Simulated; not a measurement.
CdSiN2 in space group R-3m (No. 166; Cd on 3a, Si on 3b, N on 6c) at seven volumes, the unnamed program at the PBEsol level (PAW), shape and atoms relaxed at each. One row is withheld.

```
V (Å³/atom)  P (GPa)  gap on the k-mesh (eV)
-----------  -------  ----------------------
9.018          25.70                    2.10
9.316              ?                       ?
9.613           7.15                    1.55
9.910           0.01                    1.29
10.207         -5.97                    1.03
10.505        -10.97                    0.79
10.802        -15.11                    0.55
```

Task: Fit the shown pressures and predict the withheld one.

Result: P = (3/2)B₀(x^(7/2) − x^(5/2))[1 + (3/4)(B′ − 4)(x − 1)] with x = (V₀/V)^(2/3). Least squares on the six rows gives V₀ = 9.911 Å³/atom, B₀ = 217 GPa, B′ = 4.85. At V = 9.316, x = 1.0421 and P = 15.62 GPa. The run itself gave 15.63 GPa.

Task: Do the same for the gap.

Result: A parabola in y = ln(V/V₀) gives E_g = 1.29 + (-8.6)y + (0)y² eV; at y = -0.0619 that is 1.82 eV. The run gave 1.82 eV.

The start of the workflow was typed in or built on a structure type; neither database checked (COD, Materials Project) lists it. Whether it is the stable phase at ambient conditions was not checked. The PBEsol relaxation kept the symmetry of its start; of distortions, only those at the zone centre were tested. Spin–orbit coupling is left out wherever it is not named.

Potentials: the earlier of the program's two PAW sets. The files were generated under PBE; for other functionals the program regenerates the frozen cores, and for LDA and PBEsol the local potential too.
